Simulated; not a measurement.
HfO2 in space group Pbcn (No. 60; Pearson symbol oP36) at seven volumes, r²SCAN in a plane-wave PAW code, shape and atoms relaxed at each. One row is withheld.

```tsv
V (Å³/atom)	P (GPa)	gap on the k-mesh (eV)
11.356	?	?
11.730	13.52	5.14
12.104	6.57	4.95
12.479	0.00	4.80
12.853	-5.93	4.67
13.227	-11.10	4.56
13.602	-15.51	4.47
```

Question: Fit the shown pressures and predict the withheld one.

Answer: Third-order Birch–Murnaghan: P = (3/2)B₀(x^(7/2) − x^(5/2))[1 + (3/4)(B′ − 4)(x − 1)] with x = (V₀/V)^(2/3). Least squares on the six rows gives V₀ = 12.476 Å³/atom, B₀ = 203.5 GPa, B′ = 2.68. At V = 11.356, x = 1.0647 and P = 21.63 GPa. The run itself gave 20.23 GPa.

Question: Do the same for the gap.

Answer: A parabola in y = ln(V/V₀) gives E_g = 4.80 + (-4.8)y + (11)y² eV; at y = -0.0941 that is 5.35 eV. The run gave 5.26 eV, so the parabola does not carry over to this volume. The relaxed cell changes course there too, which neither fit can foresee: at V = 12.104, 11.730 and 11.356, a is 4.772, 4.718 and 4.693 Å, and b is 5.756, 5.692 and 5.600 Å.

The first step of the workflow began from a Materials Project structure, measured or hypothetical; the Crystallography Open Database copy checked does not list it. It is not the phase usual at ambient conditions (monoclinic, space group No. 14). The r²SCAN relaxation kept the symmetry of its start; its stability against distortions is not shown here. The run is not spin-polarised. Scalar-relativistic: spin–orbit coupling is off unless named, which matters more the heavier the elements.

Potentials: the later of the program's two PAW sets.
